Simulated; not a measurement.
A generated cell, not matched to a known phase here, of TeOF: R-3m, hexagonal axes (No. 166), hR6; a = 4.050 Å, b = 4.050 Å, c = 18.766 Å, α = 90.00°, β = 90.00°, γ = 120.00°; Te 6c (0.000, 0.000, 0.263); O 6c (0.000, 0.000, 0.371); F 6c (0.000, 0.000, 0.126). All values below come from PBEsol (plane waves to 420 eV, PAW, scalar-relativistic). Element references, the lowest calculated here: Te (P3₁21), O (C2/m, ferromagnetic, forced by one molecule a cell; α-O2 is antiferromagnetic), F (R-3m, a generated molecular cell); gases are represented by their molecular solids.

Total energies (eV/atom, σ → 0; comparable only within this code, potentials and settings):

| phase | E (eV/atom) |
|---|---|
| TeOF (R-3m) | -2753.496 |
| Te (P3₁21) | -6901.601 |
| O (C2/m) | -558.299 |
| F (R-3m) | -797.665 |
| TeO2 (P4₁2₁2) | -2673.787 |

**Question.** What is the formation energy of this R-3m form of TeOF from the elements?

**Answer.** E_f = -2753.496 − [1 × (-6901.601) + 1 × (-558.299) + 1 × (-797.665)] / 3 = -0.97 eV/atom (-2.9 eV per formula unit).

A lower structure of this composition may exist.

Static energies, no anion corrections, no zero-point energy. Values are rounded to 0.01 eV/atom. Not shown to be the ambient phase of their composition (a lower form may be missing, and a cell relaxed within its start's symmetry can be a saddle point): TeOF (R-3m). Spin-orbit coupling is missing from these energies, which matters for elements this heavy. The compounds carry no spin polarisation.
